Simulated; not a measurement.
CdI₂:
Space group P-3m1 (No. 164); a = 4.330 Å, b = 4.330 Å, c = 7.792 Å, α = 90.00°, β = 90.00°, γ = 120.00°

```tsv
atom	site	symmetry	x	y	z
Cd	1a	-3m.	0.0000	0.0000	0.0000
I	2d	3m.	0.3333	0.6667	0.2206
```

Relaxed at zero pressure with PBE in a plane-wave PAW code.

Question: The volume is lowered by 9 % and shape and atoms relax at that volume. What pressure results, and how do the axes share the change?

Answer: 0.5 GPa; a -0.7 %, b -0.7 %, c -7.8 %; the energy rises by 4 meV/atom.

Question: Give the new structure.

Answer: 
Space group P-3m1 (No. 164); a = 4.3016 Å, b = 4.3016 Å, c = 7.1853 Å, α = 90.00°, β = 90.00°, γ = 120.00°

| atom | site | symmetry | x | y | z |
|---|---|---|---|---|---|
| Cd | 1a | -3m. | 0.0000 | 0.0000 | 0.0000 |
| I | 2d | 3m. | 0.3333 | 0.6667 | 0.2395 |

The phase is kept; no other phase was compared at this pressure.

The PBE relaxation kept the symmetry of its start. The volume lies over 15 % above that of the usual cell of this phase: another minimum, or an error of the functional. A crystal of weakly bound layers computed without a dispersion correction: the cell and the soft elastic constants depend strongly on that. Spin–orbit coupling is left out wherever it is not named.

Potentials: the later of the program's two PAW sets.
